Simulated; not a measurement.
BP:
```cif
data_B3P3
_chemical_formula_sum 'B3 P3'
_space_group_name_H-M_alt 'P6422'
_space_group_IT_number 181
_space_group_name_Hall 'P 64 2 (0 0 2)'
_cell_length_a 3.25972
_cell_length_b 3.25972
_cell_length_c 6.94023
_cell_angle_alpha 90.000
_cell_angle_beta 90.000
_cell_angle_gamma 120.000
loop_
_atom_site_label
_atom_site_type_symbol
_atom_site_symmetry_multiplicity
_atom_site_Wyckoff_symbol
_atom_site_fract_x
_atom_site_fract_y
_atom_site_fract_z
_atom_site_occupancy
B1 B 3 c 0.50000 0.00000 0.00000 1
P1 P 3 d 0.50000 0.00000 0.50000 1
```

Relaxed with PBEsol.

Task: Which orbitals make up the states near the Fermi level in PBEsol (plane waves, PAW)?

Result: Within 0.5 eV of the Fermi level: B 2p 47 %, P 3p 38 %, outside the projected shells 12 %. Projections are on Löwdin-orthogonalised atomic valence shells; empty p or d shells of many metals are not among them.

Task: Tabulate the density of states.

Result: States/eV per cell of 6 atoms, in 0.25 eV bins, energy from the Fermi level.

| E (eV) | total | P 3p | B 2p | B 2s |
|---|---|---|---|---|
| -7.85 | 1.46 | 0.70 | 0.39 | 0.23 |
| -7.60 | 1.56 | 0.75 | 0.42 | 0.25 |
| -7.35 | 1.73 | 0.82 | 0.46 | 0.29 |
| -7.10 | 1.80 | 0.84 | 0.49 | 0.29 |
| -6.85 | 1.89 | 0.88 | 0.55 | 0.27 |
| -6.60 | 1.60 | 0.75 | 0.51 | 0.19 |
| -6.35 | 1.80 | 0.85 | 0.58 | 0.21 |
| -6.10 | 1.99 | 0.94 | 0.65 | 0.23 |
| -5.85 | 1.82 | 0.86 | 0.61 | 0.20 |
| -5.60 | 1.85 | 0.87 | 0.64 | 0.20 |
| -5.35 | 2.02 | 0.95 | 0.72 | 0.20 |
| -5.10 | 2.21 | 1.05 | 0.81 | 0.20 |
| -4.85 | 2.39 | 1.15 | 0.90 | 0.19 |
| -4.60 | 2.32 | 1.11 | 0.89 | 0.17 |
| -4.35 | 2.22 | 1.07 | 0.87 | 0.16 |
| -4.10 | 2.41 | 1.16 | 0.95 | 0.17 |
| -3.85 | 2.66 | 1.29 | 1.06 | 0.17 |
| -3.60 | 2.37 | 1.14 | 0.96 | 0.14 |
| -3.35 | 2.70 | 1.30 | 1.12 | 0.14 |
| -3.10 | 3.03 | 1.48 | 1.26 | 0.15 |
| -2.85 | 2.59 | 1.28 | 1.07 | 0.12 |
| -2.60 | 2.97 | 1.47 | 1.24 | 0.14 |
| -2.35 | 2.83 | 1.38 | 1.22 | 0.12 |
| -2.10 | 3.12 | 1.49 | 1.41 | 0.11 |
| -1.85 | 2.89 | 1.38 | 1.31 | 0.09 |
| -1.60 | 1.73 | 0.81 | 0.82 | 0.04 |
| -1.35 | 0.88 | 0.42 | 0.42 | 0.01 |
| -1.10 | 0.47 | 0.22 | 0.23 | 0.01 |
| -0.85 | 0.24 | 0.11 | 0.12 | 0.00 |
| -0.60 | 0.12 | 0.05 | 0.06 | 0.00 |
| -0.35 | 0.08 | 0.04 | 0.04 | 0.00 |
| -0.10 | 0.04 | 0.02 | 0.02 | 0.00 |
| 0.15 | 0.07 | 0.02 | 0.03 | 0.00 |
| 0.40 | 0.16 | 0.06 | 0.07 | 0.00 |
| 0.65 | 0.31 | 0.11 | 0.13 | 0.01 |
| 0.90 | 0.64 | 0.21 | 0.26 | 0.04 |
| 1.15 | 1.07 | 0.32 | 0.41 | 0.11 |
| 1.40 | 1.75 | 0.48 | 0.63 | 0.23 |
| 1.65 | 3.24 | 0.85 | 1.12 | 0.49 |
| 1.90 | 2.93 | 0.81 | 1.00 | 0.40 |
| 2.15 | 2.68 | 0.73 | 0.95 | 0.33 |
| 2.40 | 2.62 | 0.65 | 0.95 | 0.30 |
| 2.65 | 2.68 | 0.63 | 0.94 | 0.31 |
| 2.90 | 2.80 | 0.65 | 0.95 | 0.33 |
| 3.15 | 2.77 | 0.73 | 0.92 | 0.32 |
| 3.40 | 3.00 | 0.81 | 0.96 | 0.37 |
| 3.65 | 2.46 | 0.65 | 0.79 | 0.30 |
| 3.90 | 2.56 | 0.67 | 0.81 | 0.30 |
| 4.15 | 2.68 | 0.66 | 0.84 | 0.35 |
| 4.40 | 2.58 | 0.63 | 0.77 | 0.35 |
| 4.65 | 2.13 | 0.56 | 0.59 | 0.30 |

Space group P6_422. The start of the workflow was typed in or built on a structure type; neither database checked (COD, Materials Project) lists it. It is not the phase usual at ambient conditions (space group No. 216). The cell was relaxed with PBEsol under the symmetry of its start; of distortions, only those at the zone centre were tested.

Potentials: the earlier of the program's two PAW sets. The files were generated under PBE; for other functionals the program regenerates the frozen cores, and for LDA and PBEsol the local potential too.
